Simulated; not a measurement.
EuBPd₃:
```
EuBPd3
1.0
    4.33746     0.00000     0.00000
    0.00000     4.33746     0.00000
    0.00000     0.00000     4.33746
Eu Pd B
1 3 1
Direct
  0.00000   0.00000   0.00000
  0.00000   0.50000   0.50000
  0.50000   0.00000   0.50000
  0.50000   0.50000   0.00000
  0.50000   0.50000   0.50000
```
Starting moments (μB, in the order of the atoms Eu Pd Pd Pd B): 6.9 0.0 0.0 0.0 0.0.

Relaxed with r²SCAN. Special points in fractions of this cell's reciprocal vectors: Γ (0.000, 0.000, 0.000); X (0.000, 0.500, 0.000); M (0.500, 0.500, 0.000); R (0.500, 0.500, 0.500).

Problem. List the band energies nearest the Fermi level at these points for r²SCAN (plane waves, PAW).

Solution. In eV from the Fermi level; about four levels below and three above (degenerate sets whole), none deeper than 8.9 eV; points with the same levels are listed once.

```csv
k,below,above
Γ ↑,-0.26 -0.26 -0.26 -0.25 -0.25 -0.25,2.38 2.38 5.49 5.49 5.49
X ↑,-0.30 -0.20 -0.15 -0.15,0.49 0.49 2.20
M ↑,-0.34 -0.34 -0.33 -0.03,0.03 0.03 2.44
R ↑,-0.43 -0.43 -0.43 -0.21 -0.21 -0.21,0.44 0.44 0.44
Γ ↓,-1.77 -1.77 -1.77 -1.38 -1.38 -1.38,2.85 2.85 5.47 5.47 5.47
X ↓,-2.84 -2.84 -2.75 -2.55 -1.77,0.59 0.59 2.82
M ↓,-2.75 -0.67 -0.20 -0.20,2.41 3.25 3.36 3.36
R ↓,-2.88 -2.88 -1.93 -1.93 -1.93,0.60 0.60 0.60
```

Space group Pm-3m (cubic perovskite). The workflow started from an entry of the Crystallography Open Database (COD). Its standing as an ambient phase is unchecked. Symmetry was held in the r²SCAN relaxation; whether a distortion lowers the energy is not shown. Spin order of the final state: ferromagnetic, the only order run, not a proven ground state. Eu is close to 4f⁷ (divalent) in this run. The relaxed cell edge of 4.337 Å is well above the measured 4.196 Å filed in COD, so the real compound may differ in Eu valence or boron content, and its levels near the Fermi level with it. Caveat: open 4f shells can settle in a state that is not the lowest. Other orbital occupations within this spin state were not tried. No Hubbard U is applied. Scalar-relativistic: spin–orbit coupling is off unless named, which matters more the heavier the elements.

Potentials: the later of the program's two PAW sets.
